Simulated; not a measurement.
A starting guess for TaSi₂:

```
CELL_PARAMETERS angstrom
     -3.47140     3.47140     2.79322
      3.47140    -3.47140     2.79322
      3.47140     3.47140    -2.79322
ATOMIC_POSITIONS crystal
  Si 0.65800 0.15800 0.81600
  Si 0.84200 0.65800 0.50000
  Si 0.15800 0.34200 0.50000
  Si 0.34200 0.84200 0.18400
  Ta 0.25000 0.25000 0.00000
  Ta 0.75000 0.75000 0.00000
```

### Question
What pressure and largest force component does PBE in a plane-wave PAW code find here?

### Answer
-21.1 GPa and 0.15 eV/Å.

### Question
Cell and atoms are relaxed under the start's symmetry. What changes?

### Answer
The volume shrinks by 24.9 % and the energy changes by -501 meV/atom; space group I4/mcm. Structure at the end of this first relaxation, on a coarse k-mesh:
```
CELL_PARAMETERS angstrom
     -3.04559     3.04559     2.72676
      3.04559    -3.04559     2.72676
      3.04559     3.04559    -2.72676
ATOMIC_POSITIONS crystal
  Si 0.64343 0.14343 0.78686
  Si 0.85657 0.64343 0.50000
  Si 0.14343 0.35657 0.50000
  Si 0.35657 0.85657 0.21314
  Ta 0.25000 0.25000 0.00000
  Ta 0.75000 0.75000 0.00000
```

A made-up cell: these elements were put on the sites of a structure type; neither database checked (COD, Materials Project) lists it. COD files the formula under space group No. 180, 181, so this cell is another polymorph or a model. Its standing as an ambient phase is unchecked. The cell was relaxed with PBE under the symmetry of its start; its stability against distortions is not shown here. No spin polarisation was allowed. Spin–orbit coupling is left out wherever it is not named.

Potentials: the later of the program's two PAW sets.
